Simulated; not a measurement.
Cu$_{3}$N (ReO3 type, space group Pm-3m)

```
Cu3N
1.0
    3.78721     0.00000     0.00000
    0.00000     3.78721     0.00000
    0.00000     0.00000     3.78721
N Cu
1 3
Direct
  0.00000   0.00000   0.00000
  0.50000   0.00000   0.00000
  0.00000   0.00000   0.50000
  0.00000   0.50000   0.00000
```

In each cell atom 2 (Cu, nearest neighbour N at 1.894 Å; its periodic images, 3.8 Å or more away, move with it) moves by s·(-1.000, 0.000, 0.000) (towards the nearest neighbour), the rest being held.

Level of theory: r2SCAN (plane waves to 500 eV, PAW, scalar-relativistic). k mesh 7×7×7 (Γ-centred), Fermi-Dirac smearing 0.05 eV. E stands for the smeared free energy. Left out: 2 of 11 points, with atoms too close for the PAW data. Cu3N is run without spin polarisation. Cu3N was relaxed with its symmetry unable to fall. ΔE is measured from the undisplaced structure.

```
s (Å)   ΔE (meV/cell)
------  -------------
-0.304           1203
-0.228            623
-0.152       withheld
-0.076             63
0.000               0
0.076              63
0.152        withheld
0.228             623
0.304            1203
```

Question: Fit an even polynomial form (powers 2, 4) to the given rows and predict ΔE at s = -0.152.

Answer: Least squares on the 7 given rows: ΔE = (10660)·s² + (25470)·s⁴, in meV/cell with s in Å; root-mean-square residual 0.4 meV/cell. At -0.152 the fit gives 260 meV/cell; the calculation gives 260 meV/cell, the same to the digits shown. The quadratic term alone would give 246 meV/cell.

(For displaced atoms, the force is minus the slope of the energy, and its curvature is a force constant, which sets phonon frequencies.)
